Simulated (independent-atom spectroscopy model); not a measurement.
Calculated: angle-resolved photoelectron peak ratio of a uniform film on a substrate, with effective attenuation lengths from TPP-2M inelastic mean free paths (nominal band gaps) corrected for elastic scattering by the single-scattering albedo, Dirac-Hartree-Slater cross sections, magic-angle geometry in the dipole approximation. Angles are from the surface normal. Film Cu (8.55 g/cm³) on GaAs (5.32 g/cm³), photon energy 1486.7 eV, peaks Cu 2p3/2 (film) and Ga 2p3/2 (substrate).

Attenuation lengths: 0.762 nm for the film peak in the film, 0.566 nm for the substrate peak in the film and 0.826 nm in the substrate.

Problem. The model is R = R∞·[1 − exp(−d/(L_f cos θ))]/exp(−d/(L_s cos θ)), with L_f and L_s the lengths of the film and substrate peaks in the film, and R∞ = 2.636 the ratio of the two bulk signals. How thick is the film?

```
emission angle (°)  film/substrate ratio
                 0                  3.92
                10                  4.02
                20                  4.36
                30                  5.04
                40                  6.33
                45                  7.41
                50                  9.02
                55                  11.6
```

Solution. d = 0.58 nm. At normal emission 1 − exp(−d/L_f) = 0.533 and exp(−d/L_s) = 0.359, which gives R ≈ 3.92.
